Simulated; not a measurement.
# A Ga vacancy in zincblende GaP, 63 atoms, charge −2

These are results of an electronic-structure code, DFT, PBEsol, PAW, plane waves, not measurements.

Command:

```sh
dft run in.yaml --threads 4 --pin off --max-ram 61750MiB --runs-dir r --events-out ev --progress --plain --backend cuda --devices 0, --max-vram 37GiB
```

The input less its lattice and atoms (starting moments on atoms near the defect: 3 μB in all):

```yaml
crystal:
  symmetry: { detect: false }
kpoints:
  mp_grid: { grid: [1, 1, 1], shift: [0.25, 0.25, 0.25] }
hamiltonian:
  xc: pbesol
total_charge: -2
magnetization:
  spin_polarized: true
scf:
  occupations: { method: fermi_dirac, width: 0.01 }
relax:
  f_tol: 0.03
  max_steps: 80
  escape_saddle: false
  adjacent_minimum: "off"
output:
  forces: true
  eigenvalues: true
  populations: true
  charged_corrections: { epsilon: 11.1 }
```

Start:

```
Ga P
1.0
    10.87698    0.00000    0.00000
     0.00000   10.87698    0.00000
     0.00000    0.00000   10.87698
Ga P
31 32
Direct
  0.00063 0.00183 0.00148
  0.99584 0.99954 0.50348
  0.00185 0.50122 0.99994
  0.00055 0.50014 0.49923
  0.50018 0.99940 0.00192
  0.50132 0.99755 0.49901
  0.50156 0.50148 0.99774
  0.24941 0.25169 0.99742
  0.24940 0.25186 0.49895
  0.25208 0.75165 0.00091
  0.24944 0.74398 0.49994
  0.74998 0.25185 0.00039
  0.75090 0.25358 0.50079
  0.74964 0.75376 0.99680
  0.75162 0.74740 0.50106
  0.24885 0.99967 0.24962
  0.25179 0.00079 0.74984
  0.24771 0.49882 0.24862
  0.24702 0.49961 0.75122
  0.75192 0.00262 0.24989
  0.75170 0.00277 0.74917
  0.75020 0.50204 0.24724
  0.75026 0.49632 0.75117
  0.99896 0.24775 0.24978
  0.00544 0.24974 0.74809
  0.00117 0.74693 0.24696
  0.00388 0.75259 0.75210
  0.49804 0.24761 0.25119
  0.50381 0.24764 0.75080
  0.49985 0.74679 0.25204
  0.50038 0.74800 0.75189
  0.12948 0.12274 0.12568
  0.12219 0.12643 0.62551
  0.12663 0.62327 0.12626
  0.12046 0.62704 0.62322
  0.62533 0.12233 0.12152
  0.62201 0.12293 0.62740
  0.62709 0.62194 0.12501
  0.62446 0.62155 0.62593
  0.37484 0.37466 0.12733
  0.37511 0.37503 0.62637
  0.37377 0.87616 0.12505
  0.37582 0.87530 0.62444
  0.87357 0.37760 0.12860
  0.87615 0.37387 0.62327
  0.87635 0.87740 0.12731
  0.87201 0.87581 0.62641
  0.37663 0.12670 0.37689
  0.37692 0.12615 0.87536
  0.37118 0.62847 0.37285
  0.37762 0.62356 0.87155
  0.87113 0.12483 0.37592
  0.87494 0.12145 0.87468
  0.87509 0.62610 0.37594
  0.87672 0.62555 0.87569
  0.12356 0.37315 0.37737
  0.12590 0.37678 0.87776
  0.12264 0.87403 0.37288
  0.12600 0.87654 0.87328
  0.62467 0.37748 0.37444
  0.62614 0.37112 0.87458
  0.62235 0.87580 0.37228
  0.62193 0.87513 0.87650
```

Steps:

```
 step  energy less the first (eV)  largest force component (eV/Å)
start                       0.000                           0.962
    1                      -0.986                           0.375
    2                      -1.168                           0.055
    3                      -1.172                           0.017
```

A structure on the way, about -1.17 eV from the start:

```
Ga P
1.0
    10.87698    0.00000    0.00000
     0.00000   10.87698    0.00000
     0.00000    0.00000   10.87698
Ga P
31 32
Direct
  0.00009 0.00023 0.00049
  0.99921 0.99919 0.50190
  0.99904 0.50146 0.99953
  0.99973 0.49998 0.49993
  0.50164 0.99944 0.00028
  0.50022 0.99960 0.50005
  0.50007 0.50020 0.00008
  0.25157 0.25161 0.00095
  0.25649 0.25645 0.50646
  0.25179 0.74968 0.00013
  0.25498 0.74504 0.49755
  0.74945 0.25136 0.99969
  0.74501 0.25659 0.49586
  0.74928 0.74998 0.99883
  0.74245 0.74090 0.50750
  0.25132 0.00111 0.25205
  0.25149 0.99954 0.74941
  0.25485 0.50463 0.25431
  0.25483 0.49507 0.74637
  0.74977 0.99984 0.25116
  0.74928 0.99980 0.74937
  0.74558 0.49549 0.25410
  0.74195 0.50685 0.74185
  0.00111 0.25101 0.25188
  0.00032 0.25013 0.74906
  0.00011 0.74929 0.25160
  0.99974 0.74946 0.74979
  0.50645 0.25563 0.25657
  0.49591 0.25492 0.74520
  0.49768 0.74529 0.25572
  0.50760 0.74098 0.74216
  0.12549 0.12522 0.12554
  0.12600 0.12537 0.62437
  0.12546 0.62470 0.12526
  0.12620 0.62422 0.62539
  0.62487 0.12574 0.12575
  0.62480 0.12679 0.62441
  0.62537 0.62497 0.12577
  0.60680 0.60601 0.60645
  0.37624 0.37524 0.12726
  0.38604 0.38728 0.61608
  0.37566 0.87457 0.12657
  0.37632 0.87279 0.62536
  0.87535 0.37518 0.12557
  0.87354 0.37539 0.62519
  0.87486 0.87447 0.12492
  0.87299 0.87262 0.62392
  0.37591 0.12749 0.37596
  0.37545 0.12542 0.87505
  0.38445 0.61570 0.38458
  0.37547 0.62503 0.87359
  0.87473 0.12574 0.37589
  0.87475 0.12480 0.87476
  0.87314 0.62459 0.37543
  0.87274 0.62356 0.87290
  0.12750 0.37546 0.37597
  0.12492 0.37524 0.87525
  0.12577 0.87467 0.37596
  0.12503 0.87478 0.87506
  0.61522 0.38771 0.38565
  0.62490 0.37572 0.87318
  0.62585 0.87306 0.37640
  0.62326 0.87319 0.87270
```

End:

```xyz
63
Lattice="10.8770 0.0000 0.0000 0.0000 10.8770 0.0000 0.0000 0.0000 10.8770" Properties=species:S:1:pos:R:3 pbc="T T T"
Ga    0.0039    0.0014    0.0054
Ga   10.8713   10.8701    5.4566
Ga   10.8689    5.4489   10.8722
Ga   10.8759    5.4385    5.4384
Ga    5.4545   10.8709   10.8761
Ga    5.4394   10.8764    5.4397
Ga    5.4381    5.4384    0.0005
Ga    2.7374    2.7350    0.0132
Ga    2.7881    2.7888    5.5139
Ga    2.7363    8.1507   10.8767
Ga    2.7730    8.1075    5.4155
Ga    8.1531    2.7310   10.8744
Ga    8.1056    2.7854    5.3950
Ga    8.1518    8.1524   10.8662
Ga    8.0711    8.0620    5.5162
Ga    2.7415    0.0131    2.7440
Ga    2.7326   10.8739    8.1536
Ga    2.7741    5.4918    2.7716
Ga    2.7686    5.3856    8.1184
Ga    8.1548   10.8748    2.7311
Ga    8.1477   10.8718    8.1491
Ga    8.1164    5.3876    2.7669
Ga    8.0678    5.5119    8.0677
Ga    0.0147    2.7315    2.7402
Ga    0.0002    2.7250    8.1517
Ga    0.0009    8.1489    2.7357
Ga   10.8694    8.1503    8.1538
Ga    5.5140    2.7836    2.7876
Ga    5.3938    2.7778    8.1080
Ga    5.4162    8.1081    2.7758
Ga    5.5157    8.0611    8.0701
P     1.3674    1.3606    1.3672
P     1.3691    1.3637    6.7925
P     1.3651    6.7939    1.3634
P     1.3702    6.7917    6.8034
P     6.7955    1.3652    1.3668
P     6.7943    1.3790    6.7931
P     6.8028    6.7939    1.3689
P     6.5925    6.5909    6.5920
P     4.0922    4.0827    1.3861
P     4.2001    4.2167    6.6990
P     4.0861    9.5114    1.3739
P     4.0908    9.4982    6.8032
P     9.5211    4.0777    1.3654
P     9.5004    4.0855    6.8000
P     9.5152    9.5100    1.3598
P     9.4926    9.4924    6.7821
P     4.0918    1.3907    4.0929
P     4.0843    1.3658    9.5161
P     4.1849    6.7029    4.1845
P     4.0842    6.7957    9.4994
P     9.5136    1.3673    4.0868
P     9.5125    1.3560    9.5130
P     9.4989    6.7956    4.0847
P     9.4926    6.7791    9.4934
P     1.3867    4.0849    4.0910
P     1.3613    4.0792    9.5203
P     1.3705    9.5122    4.0872
P     1.3601    9.5117    9.5156
P     6.6945    4.2188    4.1972
P     6.7977    4.0866    9.4989
P     6.8048    9.4999    4.0914
P     6.7786    9.4943    9.4921
```

The calculation finished and met its thresholds.

Time: 20 s of wall time on one NVIDIA H100 with 4 processor threads, on a host shared with other runs; peak host memory 1.5 GiB.

Q: How much energy did the relaxation gain, and which atom moved most?

A: 1.17 eV in 3 steps, from a start with small random displacements; atom 39 (P) moved 0.34 Å, the median atom 0.05 Å (drift of the whole cell removed).

The moment started at 3 μB and ended at 1.0 μB; no other spin state is shown. The one k point has no symmetry partners, which can distort the end along one axis.
